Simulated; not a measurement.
A starting guess for HfO$_{2}$:

```yaml
crystal:
  lattice:
    - [3.58741, 0.00000, 0.00000]
    - [0.00000, 3.58741, 0.00000]
    - [0.00000, 0.00000, 5.16189]
  atoms:
    - { symbol: Hf, position: [0.00000, 0.00000, 0.00000] }
    - { symbol: Hf, position: [0.50000, 0.50000, 0.50000] }
    - { symbol: O, position: [0.00000, 0.50000, 0.20330] }
    - { symbol: O, position: [0.00000, 0.50000, 0.70330] }
    - { symbol: O, position: [0.50000, 0.00000, 0.29670] }
    - { symbol: O, position: [0.50000, 0.00000, 0.79670] }
```

Task: What pressure and largest force component does the unnamed program at the PBE level (PAW) find here?

Result: 4.4 GPa and 0.07 eV/Å.

Task: Cell and atoms are relaxed under the start's symmetry. What changes?

Result: The volume grows by 2.9 % and the energy falls by a few meV/atom, part of which comes from resetting the plane-wave basis to the new cell; space group P4_2/nmc. Structure at the end of this first relaxation, on a 7×7×5 k-mesh:
```yaml
crystal:
  lattice:
    - [3.60440, 0.00000, 0.00000]
    - [0.00000, 3.60440, 0.00000]
    - [0.00000, 0.00000, 5.26363]
  atoms:
    - { symbol: Hf, position: [0.00000, 0.00000, 0.00000] }
    - { symbol: Hf, position: [0.50000, 0.50000, 0.50000] }
    - { symbol: O, position: [0.00000, 0.50000, 0.19327] }
    - { symbol: O, position: [0.00000, 0.50000, 0.69327] }
    - { symbol: O, position: [0.50000, 0.00000, 0.30673] }
    - { symbol: O, position: [0.50000, 0.00000, 0.80673] }
```

This is a known high-temperature phase of the composition, computed here at zero pressure and temperature. The PBE relaxation kept the symmetry of its start; whether a distortion lowers the energy is not shown. The run is not spin-polarised. Spin–orbit coupling is left out wherever it is not named.

Potentials: the later of the program's two PAW sets.
